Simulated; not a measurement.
**CsCaF₃: clamped-ion strain scan**

Computed with DFT PBE, scalar-relativistic, plane waves, PAW. The runs took a 420 eV cutoff, a Γ-centred 6×6×6 mesh and Gaussian smearing (0.05 eV). No spin polarisation. Energies are free energies at this smearing, counted from the undisturbed cell; pressure is positive in compression.

The starting cell (as given, not relaxed at this level; it stands at 2.0 GPa, and it needn't be the usual structure):

```xyz
5
Lattice="4.5205 0.0000 0.0000 0.0000 4.5205 0.0000 0.0000 0.0000 4.5205" Properties=species:S:1:pos:R:3 pbc="T T T"
Cs    0.0000    0.0000    0.0000
Ca    2.2603    2.2603    2.2603
F     0.0000    2.2603    2.2603
F     2.2603    0.0000    2.2603
F     2.2603    2.2603    0.0000
```

The cell is strained by ε times the Voigt pattern (0, 0, 1, 0, 0, 0) (xx, yy, zz, yz, xz, xy; engineering shear) with fractional coordinates fixed.

```csv
ε,ΔE (meV/atom)
-0.0600,42.2
-0.0300,13.3
0.0000,0.0
0.0150,-2.1
0.0450,0.3
0.0600,4.3
```

(1) Predict the stress summed along the pattern (GPa, tension positive) at each point.

Results:

(1)
| ε | stress summed along the pattern (GPa, tension positive) |
| --- | --- |
| -0.0600 | -11.11 |
| -0.0300 | -5.86 |
| 0.0000 | -2.02 |
| 0.0150 | -0.52 |
| 0.0450 | 1.82 |
| 0.0600 | 2.72 |

Symmetry holds off the tilts and polar distortions that many cubic perovskites undergo.

Timing: 6 of the runs behind this (PBE single point; inputs of 5 atoms) took 4.7 to 11 s of wall time each (median 6.5 s), on one thread (processor not recorded). The program was a development build.
